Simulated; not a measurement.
Input file for the program:

Input:
```yaml
crystal:
  lattice:
    - [0.0, 2.0055396897, 2.0055396897]
    - [2.0055396897, 0.0, 2.0055396897]
    - [2.0055396897, 2.0055396897, 0.0]
  atoms:
    - { symbol: Al, position: [0.0, 0.0, 0.0] }
kpoints:
  mp_grid: { grid: [17, 17, 17] }
basis: { xc_grid: 2 }
hamiltonian:
  xc: pbesol
  pseudopotentials: { paw: { folder: ./paw }, kind: paw }
scf:
  occupations: { method: gaussian, width: 0.1 }
relax:
  f_tol: 0.002
  max_steps: 60
  cell: { stress_tol: 0.015 }
output: { eigenvalues: true }
```

Output (shortened):

```
Pseudopotential: Al, paw, valence charge 3
Functional definition: PBEsol
Crystal: 1 atoms, lattice volume = 16.133 Å³
Basis set: ecut = 420 eV, 331 PW (Γ), exchange–correlation on 40×40×40 points (8 copies of the dense FFT grid, shifted against one another)
Bands: 6, of which v1, the nominal top of the filled ones, is band 2 counted from 1 (1 counted from 0)
Symmetry: 48 space group operations
Space group: Fm-3m (ITA 225), of the structure as read, at distance tolerance 2.5e-5 Å
k-points: 165 of 4913
SCF iter   1: F=—  HF=-524.602599 eV  |F-HF|=—  |Δ(HF+E_count)|=         —  Δρ=2.33e-2  dr2=9.20e-2  ethr=3.10e-3  ⟨swp⟩=4.4  Hψ=8358  notcnv=0
preconditioner: auto → none
SCF iter   2: F=—  HF=-524.566265 eV  |F-HF|=—  |Δ(HF+E_count)|=   3.63e-2  Δρ=1.11e-2  dr2=2.08e-2  ethr=3.07e-3  ⟨swp⟩=1.0  Hψ=2310  notcnv=0
SCF iter   3: F=—  HF=-524.552217 eV  |F-HF|=—  |Δ(HF+E_count)|=   1.40e-2  Δρ=2.16e-4  dr2=7.31e-6  ethr=6.94e-4  ⟨swp⟩=1.3  Hψ=962  notcnv=0  defer=69
SCF iter   4: F=—  HF=-524.552212 eV  |F-HF|=—  |Δ(HF+E_count)|=   5.37e-6  Δρ=1.82e-5  dr2=4.97e-8  ethr=3.33e-9  ⟨swp⟩=7.3  Hψ=5866  notcnv=0
SCF iter   5: F=-524.552212 eV  HF=-524.552212 eV  |F-HF|=3.93e-11  |Δ(HF+E_count)|=   5.16e-8  Δρ=1.83e-6  dr2=2.03e-10  ethr=1.66e-9  ⟨swp⟩=1.5  Hψ=2570  notcnv=0
SCF 1 converged in 5 iterations: F = -524.552212 eV  dr2 = 2.03e-10
relax step   1: F+E_penalty+E_count = -524.55221200 eV  Δ(F+E_penalty+E_count) = +0.000e0 eV  max|allowed force component| = 0.000e0 eV/Å  Δτ_max = 0.0000 Å  P = +0.180 GPa  Ω = 16.133 Å³  (5 SCF iters, dr2 threshold 1.00e-7 eV, accepted)
Crystal: 1 atoms, lattice volume = 16.171 Å³
iter 1 solved again at ethr=1.95e-8 eV; its pass at ethr=3.10e-3 eV (dr2=5.86e-7 eV) is discarded
SCF iter   1: F=—  HF=-524.552228 eV  |F-HF|=—  |Δ(HF+E_count)|=         —  Δρ=6.33e-5  dr2=6.33e-7  ethr=1.95e-8  ⟨swp⟩=2.3  Hψ=9266  notcnv=0
preconditioner: auto → none
SCF iter   2: F=—  HF=-524.552224 eV  |F-HF|=—  |Δ(HF+E_count)|=   3.62e-6  Δρ=3.04e-5  dr2=1.46e-7  ethr=1.95e-8  ⟨swp⟩=1.0  Hψ=990  notcnv=0
SCF iter   3: F=-524.552224 eV  HF=-524.552224 eV  |F-HF|=1.18e-11  |Δ(HF+E_count)|=   2.14e-7  Δρ=5.23e-7  dr2=3.28e-11  ethr=2.70e-9  ⟨swp⟩=3.1  Hψ=2046  notcnv=0
SCF 2 converged in 3 iterations: F = -524.552224 eV  dr2 = 3.28e-11
relax step   2: F+E_penalty+E_count = -524.55222409 eV  Δ(F+E_penalty+E_count) = -1.209e-5 eV  max|allowed force component| = 0.000e0 eV/Å  Δτ_max = 0.0000 Å  P = -0.017 GPa  Ω = 16.171 Å³  energy of the carried Pulay correction = -7.311e-6 eV  (3 SCF iters, …
Crystal: 1 atoms, lattice volume = 16.168 Å³
iter 1 solved again at ethr=1.68e-10 eV; its pass at ethr=3.10e-3 eV (dr2=5.05e-9 eV) is discarded
SCF iter   1: F=—  HF=-524.552228 eV  |F-HF|=—  |Δ(HF+E_count)|=         —  Δρ=5.81e-6  dr2=5.44e-9  ethr=1.68e-10  ⟨swp⟩=2.1  Hψ=9268  notcnv=0
preconditioner: auto → none
SCF iter   2: F=—  HF=-524.552225 eV  |F-HF|=—  |Δ(HF+E_count)|=   2.94e-6  Δρ=2.63e-6  dr2=1.10e-9  ethr=1.68e-10  ⟨swp⟩=2.0  Hψ=1231  notcnv=0
SCF iter   3: F=-524.552225 eV  HF=-524.552225 eV  |F-HF|=6.82e-13  |Δ(HF+E_count)|=   1.56e-9  Δρ=1.05e-7  dr2=1.32e-12  ethr=2.28e-11  ⟨swp⟩=3.0  Hψ=1976  notcnv=0
SCF 3 converged in 3 iterations: F = -524.552225 eV  dr2 = 1.32e-12
relax step   3: F+E_penalty+E_count = -524.55222487 eV  Δ(F+E_penalty+E_count) = -7.840e-7 eV  max|allowed force component| = 0.000e0 eV/Å  Δτ_max = 0.0000 Å  P =  0.000 GPa  Ω = 16.168 Å³  energy of the carried Pulay correction = -6.694e-6 eV  (3 SCF iters, …
Crystal: 1 atoms, lattice volume = 16.168 Å³
iter 1 solved again at ethr=4.15e-9 eV; its pass at ethr=3.10e-3 eV (dr2=1.24e-7 eV) is discarded
SCF iter   1: F=—  HF=-524.552234 eV  |F-HF|=—  |Δ(HF+E_count)|=         —  Δρ=1.31e-6  dr2=3.33e-11  ethr=4.15e-9  ⟨swp⟩=3.2  Hψ=11679  notcnv=0
preconditioner: auto → none
SCF iter   2: F=—  HF=-524.552232 eV  |F-HF|=—  |Δ(HF+E_count)|=   2.94e-6  Δρ=5.93e-7  dr2=5.65e-12  ethr=1.11e-12  ⟨swp⟩=2.0  Hψ=1242  notcnv=0
SCF iter   3: F=-524.552232 eV  HF=-524.552232 eV  |F-HF|=1.25e-12  |Δ(HF+E_count)|=  1.49e-11  Δρ=1.52e-7  dr2=3.79e-13  ethr=1.00e-12  ⟨swp⟩=2.3  Hψ=3457  notcnv=0
SCF 4 converged in 3 iterations: F = -524.552232 eV  dr2 = 3.79e-13
relax step   4: F+E_penalty+E_count = -524.55223150 eV  Δ(F+E_penalty+E_count) = -6.632e-6 eV  max|allowed force component| = 0.000e0 eV/Å  Δτ_max = 0.0000 Å  P = +0.001 GPa  Ω = 16.168 Å³  stress off target by 8.78e-4 GPa  SCF on the basis re-selected at …
basis re-selected at this cell: Δ(F+E_penalty+E_count) = -6.632e-6 eV, ΔP = +0.001 GPa vs the last step
SCF converged after 3 iterations
Stability not checked: this state was not tested for a lower state beside it, because too few of the mixer's solves of this state at the end of the SCF gave a …
Free energy (F): -524.552232 eV
Harris-Foulkes:  -524.552232 eV  (|F-HF|=1.25e-12)
Internal energy: -524.549693 eV  (E = F + TS)
E sigma→0 (E₀):  -524.550962 eV
Entropy (-TS):   -0.002539 eV (-2.539 meV/atom)
Fermi energy:    8.091748 eV
--- Per-component energies (eV) ---
  E_band       = 10.836367
  E_kinetic    = 22.847968
  E_local      = 10.680192  (includes V_loc(G=0)·N_el)
  E_nonlocal   = 10.103730
  E_hartree    = 0.104079
  E_xc         = -37.550133
  E_vxc        = -29.531846  (∫ρ·V_xc dr)
  E_paw        = -456.740263  (= ΣΔE_a)
  E_vpaw       = -3.471832  (= ΣTr[D̂ρ^β])
  E_aug_tail   = -0.000003  (compensation charges beyond the density's cutoff)
  E_ewald      = -74.014402
  E_core_change = 0.019139  (= ΣΔE_core)
  E_smearing   = -0.002539  (= −TS)
  E_closure    = 0.000000  (closes the sum)
  Σ components = -524.552232   (vs F -524.552232, Δ=0.00e0)
  [band-id]    e_kinetic+e_local+e_nonlocal+2·e_hartree+e_vxc+e_vpaw+e_augmentation_tail = 10.836367   (vs E_band 10.836367, Δ=7.39e-7)
--- Forces (eV/Å), atoms counted from 1 ---
  atom   1  Al     0.00000000     0.00000000     0.00000000
  max |Σ_I F_I| component: 0.0 eV/Å
--- Stress (GPa, compression-positive) ---
        0.000878       0.000000       0.000000
        0.000000       0.000878       0.000000
        0.000000       0.000000       0.000878
  P = ⅓ Tr σ = 0.0009 GPa (0.009 kbar)
--- Band table (eV; the first three rows and the last of 165) ---
  k-point 0: bands = ["-3.1728", "20.7136", "20.7136", "20.7136", "22.4305", "22.4305"]
  k-point 1: bands = ["-3.0776", "19.1244", "20.4094", "20.4094", "22.8817", "22.8817"]
  k-point 2: bands = ["-2.7923", "16.7642", "19.8980", "19.8980", "23.0093", "23.7946"]
  k-point 164: bands = ["6.4751", "7.5034", "8.5642", "9.5511", "23.3179", "24.1113"]
--- Relaxed structure (3 steps of the walk, 3 accepted, 1 SCFs on fresh bases) ---
  F+E_penalty+E_count = -524.55223150 eV   max|allowed force component| = 0.000e0 eV/Å   (the final SCF, on the basis selected at the relaxed cell)
  cell:  # Å, volume = 16.1683 Å³
    - [0.0, 2.0069860620953506, 2.0069860620953506]
    - [2.0069860620953506, 0.0, 2.0069860620953506]
    - [2.0069860620953506, 2.0069860620953506, 0.0]
  atoms:
    - { symbol: Al, position: [0.0, 0.0, 0.0] }
```

Cost: about 3 core-seconds (a rough figure) on shared cores.

Symmetry was held in the PBEsol relaxation.

Potentials: the earlier of the program's two PAW sets. The files were generated under PBE; for other functionals the program regenerates the frozen cores, and for LDA and PBEsol the local potential too.

The program is a plane-wave DFT code.
